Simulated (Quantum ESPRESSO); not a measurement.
```yaml
crystal:
  lattice:
    - [4.53313, 0.00000, 0.00000]
    - [0.00000, 4.53313, 0.00000]
    - [0.00000, 0.00000, 4.53313]
  atoms:
    - { symbol: Na, position: [0.00000, 0.50000, 0.50000] }
    - { symbol: Na, position: [0.50000, 0.00000, 0.50000] }
    - { symbol: Na, position: [0.50000, 0.50000, 0.00000] }
    - { symbol: Br, position: [0.00000, 0.00000, 0.00000] }
    - { symbol: O, position: [0.50000, 0.50000, 0.50000] }
```
The geometry is a computed Materials Project entry, not a measured one. It is Na3BrO in Pm-3m; whether this form has been observed was not checked. Stability against distortions was not tested.

A lattice sum over point charges, one formal value an element (Na +1, Br -1, O -2), with no Sternheimer factor, costs far less than a self-consistent run. Taken along the main axis of each site's self-consistent tensor, it gives:

```csv
site,"V along that axis, point charges (a.u.)"
"Na (atoms 1, 2, 3)",-0.068
```

Task: How do the values of PBE PAW (JTH datasets; density from pw.x of a modified build of Quantum ESPRESSO, gradients reconstructed from it by a script) compare?

Result: 
```json
[
 {"site": "Na", "Vzz, PAW (a.u.)": "-0.451", "PAW over point charges": "6.6"}
]
```
  Cores are frozen. Na had no test against all-electron runs.
